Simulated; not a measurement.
A run. Input:

Input:
```yaml
crystal:
  lattice:
    - [4.452662707, 0.0, 0.0]
    - [-2.2263313535, 3.8561190187, 0.0]
    - [0.0, 0.0, 5.2158586371]
  atoms:
    - { symbol: Na, position: [0.3333333333, 0.6666666667, 0.719762805] }
    - { symbol: Na, position: [0.6666666667, 0.3333333333, 0.280237195] }
    - { symbol: Pd, position: [0.0, 0.0, 0.0] }
    - { symbol: C, position: [0.0, 0.0, 0.6214839578] }
    - { symbol: C, position: [0.0, 0.0, 0.3785160422] }
kpoints:
  mp_grid: { grid: [7, 7, 6] }
hamiltonian:
  xc: pbesol
  pseudopotentials: { kind: paw }
scf:
  occupations: { method: fixed }
dielectric: {}
```

Output (shortened):

```
Pseudopotential: Na, paw, valence charge 9
Pseudopotential: Pd, paw, valence charge 18
Pseudopotential: C, paw, valence charge 4
Functional definition: PBEsol
Crystal: 5 atoms, lattice volume = 89.556 Å³
Basis set: ecut = 420 eV, 1763 PW (Γ), exchange–correlation on 60×60×72 points (8 copies of the dense FFT grid, shifted against one another)
Bands: 27, of which v1, the nominal top of the filled ones, is band 22 counted from 1 (21 counted from 0)
Symmetry: 12 space group operations
k-points: 88 of 294 (irreducible under 2 space group operations, time reversal used)
SCF iter   1: F=—  HF=-10351.311897 eV  |F-HF|=—  |Δ(HF+E_count)|=         —  Δρ=5.40e-3  dr2=3.20e-2  ethr=1.77e-3  ⟨swp⟩=4.7  Hψ=8337  notcnv=0  defer=196
preconditioner: auto → Resta (q_TF=auto, 2.424 Å⁻¹)
SCF iter   2: F=—  HF=-10351.303498 eV  |F-HF|=—  |Δ(HF+E_count)|=   8.40e-3  Δρ=1.62e-3  dr2=2.46e-3  ethr=7.27e-5  ⟨swp⟩=2.0  Hψ=4147  notcnv=0  defer=257
SCF iter   3: F=—  HF=-10351.303522 eV  |F-HF|=—  |Δ(HF+E_count)|=   2.40e-5  Δρ=6.67e-4  dr2=3.87e-4  ethr=5.60e-6  ⟨swp⟩=2.0  Hψ=3256  notcnv=0  defer=261
SCF iter   4: F=—  HF=-10351.303651 eV  |F-HF|=—  |Δ(HF+E_count)|=   1.29e-4  Δρ=4.80e-4  dr2=3.14e-4  ethr=8.79e-7  ⟨swp⟩=2.0  Hψ=4120  notcnv=0  defer=261
SCF iter   5: F=—  HF=-10351.303642 eV  |F-HF|=—  |Δ(HF+E_count)|=   8.98e-6  Δρ=1.04e-4  dr2=8.49e-6  ethr=7.14e-7  ⟨swp⟩=2.0  Hψ=2987  notcnv=0  defer=119
SCF iter   6: F=—  HF=-10351.303651 eV  |F-HF|=—  |Δ(HF+E_count)|=   8.44e-6  Δρ=3.26e-5  dr2=7.31e-7  ethr=1.93e-8  ⟨swp⟩=3.0  Hψ=4180  notcnv=0  defer=88
SCF iter   7: F=—  HF=-10351.303654 eV  |F-HF|=—  |Δ(HF+E_count)|=   3.27e-6  Δρ=7.69e-6  dr2=4.21e-8  ethr=1.66e-9  ⟨swp⟩=2.0  Hψ=4116  notcnv=0  defer=88
SCF iter   8: F=—  HF=-10351.303654 eV  |F-HF|=—  |Δ(HF+E_count)|=   7.49e-8  Δρ=1.48e-6  dr2=2.37e-9  ethr=9.58e-11  ⟨swp⟩=2.0  Hψ=3210  notcnv=0  defer=88
SCF iter   9: F=-10351.303654 eV  HF=-10351.303654 eV  |F-HF|=3.82e-11  |Δ(HF+E_count)|=   3.22e-9  Δρ=3.12e-7  dr2=9.05e-11  ethr=1.00e-12  ⟨swp⟩=7.1  Hψ=9429  notcnv=0
SCF 1 converged in 9 iterations: F = -10351.303654 eV  dr2 = 9.05e-11
NSCF: frozen V_eff on 6 k-points
DFPT response loops at Γ: preconditioner auto → Resta (q_TF=auto, 2.424 Å⁻¹)  ε∞=8.1 (no band partly filled) …
── the response to a field inside a basis, on 14×14×10 k-points: an SCF that follows is theirs, and a resumed run solves both again ──
Crystal: 5 atoms, lattice volume = 89.556 Å³
Bands: 23, of which v1, the nominal top of the filled ones, is band 22 counted from 1 (21 counted from 0)
k-points: 525
SCF iter   1: F=—  HF=-10351.296902 eV  |F-HF|=—  |Δ(HF+E_count)|=         —  Δρ=2.15e-4  dr2=1.83e-5  ethr=1.00e-1
preconditioner: auto → Resta (q_TF=auto, 2.424 Å⁻¹)
SCF iter   2: F=—  HF=-10351.296904 eV  |F-HF|=—  |Δ(HF+E_count)|=   1.33e-6  Δρ=1.23e-4  dr2=6.26e-6  ethr=4.16e-8
SCF iter   3: F=—  HF=-10351.296904 eV  |F-HF|=—  |Δ(HF+E_count)|=   1.29e-7  Δρ=6.50e-5  dr2=1.13e-6  ethr=1.42e-8
SCF iter   4: F=—  HF=-10351.296904 eV  |F-HF|=—  |Δ(HF+E_count)|=   4.00e-7  Δρ=2.39e-5  dr2=1.86e-7  ethr=2.56e-9
SCF iter   5: F=-10351.296904 eV  HF=-10351.296904 eV  |F-HF|=8.26e-10  |Δ(HF+E_count)|=   5.14e-8  Δρ=4.17e-6  dr2=7.20e-9  ethr=4.23e-10
SCF 1 converged in 5 iterations: F = -10351.296904 eV  dr2 = 7.20e-9
DFPT response loops at Γ: preconditioner auto → Resta (q_TF=auto, 2.424 Å⁻¹)  ε∞=8.5 (no band partly filled) …
WARN: field response: inside a basis, on 14×14×10 points, no mesh in reach settles it …
SCF converged after 9 iterations
Free energy (F): -10351.303654 eV
Harris-Foulkes:  -10351.303654 eV  (|F-HF|=3.82e-11)
Internal energy: -10351.303654 eV  (E = F + TS)
E sigma→0 (E₀):  -10351.303654 eV
Fermi energy:    4.859187 eV
--- Per-component energies (eV) ---
  E_band       = -793.908058
  E_kinetic    = 931.408414
  E_local      = -5951.896641  (includes V_loc(G=0)·N_el)
  E_nonlocal   = 506.007561
  E_hartree    = 2284.443275
  E_xc         = -338.369059
  E_vxc        = -426.998564  (∫ρ·V_xc dr)
  E_paw        = -4382.163569  (= ΣΔE_a)
  E_vpaw       = -421.315416  (= ΣTr[D̂ρ^β])
  E_aug_tail   = 0.000213  (compensation charges beyond the density's cutoff)
  E_ewald      = -3401.187962
  E_core_change = 0.454113  (= ΣΔE_core)
  E_smearing   =  0.000000  (= −TS)
  E_closure    =  0.000000  (closes the sum)
  Σ components = -10351.303654   (vs F -10351.303654, Δ=0.00e0)
  [band-id]    e_kinetic+e_local+e_nonlocal+2·e_hartree+e_vxc+e_vpaw+e_augmentation_tail = -793.907882   (vs E_band -793.908058, Δ=1.76e-4)
--- Band table (eV; the first three rows and the last of 88) ---
  k-point 0: bands = ["-78.2829", "-45.8892", "-45.8859", "-44.4127", "-43.8791", "-43.8791", "-18.0213", "-17.9841", "-17.9754", "-17.9754", "-17.9593", "-17.9593", "-8.4718", "-0.5842", "-0.1305", "2.4787", "2.4787", "2.7150", "2.8129", "2.8129", "3.5889", …
  k-point 1: bands = ["-78.2829", "-45.8892", "-45.8860", "-44.4127", "-43.8791", "-43.8791", "-18.0194", "-17.9863", "-17.9746", "-17.9746", "-17.9601", "-17.9601", "-8.4365", "-1.4831", "0.9063", "1.9716", "1.9716", "2.7412", "3.4984", "3.4984", "3.6038", …
  k-point 2: bands = ["-78.2829", "-45.8890", "-45.8861", "-44.4127", "-43.8791", "-43.8791", "-18.0145", "-17.9917", "-17.9728", "-17.9728", "-17.9619", "-17.9619", "-8.3624", "-2.2393", "1.5710", "1.5710", "1.9798", "2.7878", "3.5897", "3.5897", "4.3958", …
  k-point 87: bands = ["-78.2829", "-45.8883", "-45.8867", "-44.4129", "-43.8792", "-43.8792", "-18.0121", "-17.9994", "-17.9825", "-17.9723", "-17.9644", "-17.9590", "-8.3547", "-1.3753", "1.0400", "1.3878", "1.8091", "3.0617", "3.3141", "3.5491", "3.7498", …
--- Dielectric response (ions clamped): 3 representative field directions + reference, inside a basis on a mesh of 1960 k-points (Σ response iterations 18) ---
  ε∞ (high-frequency dielectric tensor):
        5.203596     0.000000     0.000000
        0.000000     5.203596     0.000000
        0.000000     0.000000    12.128070
  Born effective charges Z* (e; rows j = field, columns β = displacement):
    site 0:
         1.14881    0.00000    0.00000
         0.00000    1.14881    0.00000
         0.00000    0.00000    0.99874
    site 1:
         1.14881    0.00000    0.00000
         0.00000    1.14881    0.00000
         0.00000    0.00000    0.99874
    site 2:
        -0.62490    0.00000    0.00000
         0.00000   -0.62490    0.00000
         0.00000    0.00000   -3.11122
    site 3:
        -0.83636    0.00000    0.00000
         0.00000   -0.83636    0.00000
         0.00000    0.00000    0.55687
    site 4:
        -0.83636    0.00000    0.00000
         0.00000   -0.83636    0.00000
         0.00000    0.00000    0.55687
  Z* charge neutrality: 1.602e-3 e pre-enforcement
  solved inside a basis spanned on kpoints, on 14×14×10 k-points transformed towards the longest dipole, which do not settle them …
```

Cost: roughly 11 core-minutes on shared cores.

Space group P-3m1. The workflow started from a Materials Project entry (that database holds measured and hypothetical structures alike); the Crystallography Open Database copy checked does not list it. Its standing as an ambient phase is unchecked. The PBEsol relaxation kept the symmetry of its start; its stability against distortions is not shown here. No spin polarisation was allowed. Spin–orbit coupling is left out wherever it is not named.

Potentials: the later of the program's two PAW sets.

The program is a plane-wave DFT code.
